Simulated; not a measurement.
Ag$_{3}$P$_{11}$ in space group Cm (No. 8; Pearson symbol mS28) at seven volumes, the unnamed program at the PBEsol level (PAW), shape and atoms relaxed at each. One row is withheld.

```
V (Å³/atom)  P (GPa)  gap on the k-mesh (eV)
-----------  -------  ----------------------
18.017          7.19                    0.45
18.611          4.42                    0.53
19.205          2.04                    0.60
19.799          0.00                    0.67
20.393         -1.72                    0.72
20.987             ?                       ?
21.581         -4.36                    0.78
```

Q: Fit the shown pressures and predict the withheld one.

A: P = (3/2)B₀(x^(7/2) − x^(5/2))[1 + (3/4)(B′ − 4)(x − 1)] with x = (V₀/V)^(2/3). Least squares on the six rows gives V₀ = 19.803 Å³/atom, B₀ = 61.6 GPa, B′ = 4.49. At V = 20.987, x = 0.9620 and P = -3.14 GPa. The run itself gave -3.17 GPa.

Q: Do the same for the gap.

A: A parabola in y = ln(V/V₀) gives E_g = 0.67 + (1.8)y + (-5)y² eV; at y = 0.0581 that is 0.75 eV. The run gave 0.78 eV.

The workflow started from a Materials Project entry (that database holds measured and hypothetical structures alike); the Crystallography Open Database files this formula in space group No. 8, but the cells were not matched. Whether it is the stable phase at ambient conditions was not checked. The cell was relaxed with PBEsol under the symmetry of its start; whether a distortion lowers the energy is not shown. No spin polarisation was allowed. Spin–orbit coupling is left out wherever it is not named.

Potentials: the later of the program's two PAW sets.
